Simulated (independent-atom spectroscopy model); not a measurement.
Simulated ion backscattering from a thin film (Rutherford cross sections with L'Ecuyer screening, mean atomic weights, no energy loss or resonances); ideal resolution, and atoms about as light as the ion give no peak. Conditions: 2 MeV ⁴He ions, scattering angle 120°.

Problem. Which composition gives this spectrum?

```csv
energy (keV),relative intensity
1423,51.3
1738,81.7
1789,65.8
1836,100.0
```

In this model the signal per atom, relative to the largest, is 0.0855 for the peak at 1423, 0.408 for the peak at 1738, 0.658 for the peak at 1789, 1.00 for the peak at 1836.

A. Rb₂Ce₂Ag₃Cl₇
B. Rb₂Ce₂AgCl₁₂
C. Rb₂Ce₂Ag₂Cl₅
D. Rb₂CeAgCl₆

Solution. D. Assignments: 1423 Cl, 1738 Rb, 1789 Ag, 1836 Ce. Intensity over signal per atom gives Cl 51.3/0.0855 ≈ 600, Rb 81.7/0.408 ≈ 200, Ag 65.8/0.658 ≈ 100, Ce 100.0/1.00 ≈ 100, in the ratio 6 : 2 : 1 : 1.
